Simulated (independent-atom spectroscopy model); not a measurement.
X-ray fluorescence of ErCoC

Material: ErCoC, density 8.996 g/cm³ (from a DFT-relaxed cell). Calculated with the Sherman equation for a thick sample under monochromatic light: primary fluorescence only, ideal detector. Only a fixed set of main lines is modelled (Kα, Kβ; from Sc Lℓ, Lη, Lα, Lβ1-4,6,15, Lγ1-3; from Gd Mα and Mβ, which are rough), and Siegbahn partners within 80 eV are merged at their weighted mean. Lines under 1 keV or 0.3 % are left out.

Input settings:

```yaml
task: "xrf"
elements: ["Er", "Co", "C"]
counts: [1, 1, 1]
density: 8.996   # g/cm^3
photon_energy: 17.479   # keV
incidence_angle: 90   # deg
take_off_angle: 30   # deg
```

Conditions: 17.479 keV photons, incidence 90°, take-off 30° from the surface.

| energy (keV) | assignment | relative intensity | depth (μm) |
| --- | --- | --- | --- |
| 1.405 | Er Mα1,2 | 1.0 | 0.26 |
| 6.151 | Er Lℓ | 3.3 | 2.4 |
| 6.925 | Co Kα1,2 | 86.3 | 3.1 |
| 6.944 | Er Lα1,2 | 100.0 | 3.1 |
| 7.058 | Er Lη | 1.7 | 3.2 |
| 7.649 | Co Kβ1,3 | 14.3 | 3.8 |
| 7.745 | Er Lβ4 | 9.8 | 2.5 |
| 7.811 | Er Lβ1 | 52.3 | 2.6 |
| 7.909 | Er Lβ6 | 0.87 | 2.6 |
| 7.939 | Er Lβ3 | 14.1 | 2.7 |
| 8.189 | Er Lβ2,15 | 15.7 | 2.8 |
| 9.088 | Er Lγ1 | 7.5 | 2.1 |
| 9.412 | Er Lγ2,3 | 4.1 | 1.8 |

The depth is the 1/e sampling depth of each line in this geometry.

No peak is listed for C: its lines are not excited, lie outside the range or fall under the cut.
